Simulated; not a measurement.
An input:

Input:
```yaml
crystal:
  lattice:
    - [0.0, 2.4379697045, 2.4379697045]
    - [2.4379697045, 0.0, 2.4379697045]
    - [2.4379697045, 2.4379697045, 0.0]
  atoms:
    - { symbol: S, position: [0.75, 0.75, 0.75] }
    - { symbol: Be, position: [0.0, 0.0, 0.0] }
kpoints:
  mp_grid: { grid: [10, 10, 10] }
  band_path:
    path:
      - [[0.0, 0.0, 0.0], [0.5, 0.0, 0.5], [0.625, 0.25, 0.625]]  # Γ-X-U
      - [[0.375, 0.375, 0.75], [0.0, 0.0, 0.0], [0.5, 0.5, 0.5], [0.5, 0.25, 0.75], [0.5, 0.0, 0.5]]  # K-Γ-L-W-X
      - [VBM, CBM]
    npoints: 18
basis: { xc_grid: 2 }
hamiltonian:
  xc: pbe
  pseudopotentials: { kind: paw }
scf:
  n_extra_bands: 8
  convergence: { dr2_threshold: 0.0000000001 }
  occupations: { method: fixed }
checkpoint: { write: static.run }
output:
  forces: true
  stress: true
  eigenvalues: true
  cutoff_correction: 700 eV
  dos:
    e_range: [-15.0, 12.0]
    de: 0.05
    nscf_kmesh: { grid: [15, 15, 15] }
    projected: { site_lists: { cell: [Be, S] } }
```

How many symmetry operations and irreducible k-points will the run report?

24 operations, 47 of 1000 k-points.

With a cutoff of 420 eV, how many plane waves at Γ?

537.

It took very roughly 8 core-seconds on shared server cores.

Space group F-43m (zinc blende). The cell was relaxed with PBE under the symmetry of its start.

Potentials: the later of the program's two PAW sets.

The program is a plane-wave DFT code.
